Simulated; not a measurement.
A starting guess for W$_{2}$N:

```yaml
crystal:
  lattice:
    - [2.91315, 0.00000, 0.00000]
    - [-1.45658, 2.52286, 0.00000]
    - [0.00000, 0.00000, 4.69952]
  atoms:
    - { symbol: N, position: [0.00000, 0.00000, 0.00000] }
    - { symbol: W, position: [0.33333, 0.66667, 0.25200] }
    - { symbol: W, position: [0.66667, 0.33333, 0.74800] }
```

What pressure and largest force component does DFT-PBE with PAW potentials find here?

35.0 GPa and 2.64 eV/Å.

Cell and atoms are relaxed under the start's symmetry. What changes?

The volume grows by 7.3 % and the energy changes by -225 meV/atom; space group P-3m1. Structure at the end of this first relaxation, on a coarse k-mesh:
```yaml
crystal:
  lattice:
    - [2.82709, 0.00000, 0.00000]
    - [-1.41354, 2.44833, 0.00000]
    - [0.00000, 0.00000, 5.35253]
  atoms:
    - { symbol: N, position: [0.00000, 0.00000, 0.00000] }
    - { symbol: W, position: [0.33333, 0.66667, 0.26905] }
    - { symbol: W, position: [0.66667, 0.33333, 0.73095] }
```

A made-up cell: these elements were put on the sites of a structure type; neither database checked (COD, Materials Project) lists it. Its standing as an ambient phase is unchecked. The cell was relaxed with PBE under the symmetry of its start; whether a distortion lowers the energy is not shown. No spin polarisation was allowed. Spin–orbit coupling is left out wherever it is not named.

Potentials: the earlier of the program's two PAW sets.
